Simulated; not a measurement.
Ta2O5 in space group I4/mmm (No. 139; Ta on 4e, O on 2a, O on 8f) at seven volumes, plane-wave PAW r²SCAN, shape and atoms relaxed at each. One row is withheld.

```csv
V (Å³/atom),P (GPa),gap on the k-mesh (eV)
17.094,14.81,2.52
17.658,9.93,2.37
18.221,?,?
18.785,0.00,2.15
19.348,-4.30,2.06
19.912,-8.09,1.98
20.475,-11.37,1.91
```

Fit the shown pressures and predict the withheld one.

P = (3/2)B₀(x^(7/2) − x^(5/2))[1 + (3/4)(B′ − 4)(x − 1)] with x = (V₀/V)^(2/3). Least squares on the six rows gives V₀ = 18.792 Å³/atom, B₀ = 146 GPa, B′ = 1.84. At V = 18.221, x = 1.0208 and P = 4.63 GPa. The run itself gave 4.81 GPa.

Do the same for the gap.

A parabola in y = ln(V/V₀) gives E_g = 2.15 + (-3.3)y + (6)y² eV; at y = -0.0309 that is 2.26 eV. The run gave 2.25 eV.

The workflow started from a Materials Project entry (that database holds measured and hypothetical structures alike); the Crystallography Open Database copy checked does not list it. COD files the formula under space group No. 49, so this cell is another polymorph or a model. Whether it is the stable phase at ambient conditions was not checked. The r²SCAN relaxation kept the symmetry of its start. At this level the phase is dynamically unstable (imaginary phonons). No spin polarisation was allowed. Spin–orbit coupling is left out wherever it is not named.

Potentials: the later of the program's two PAW sets.
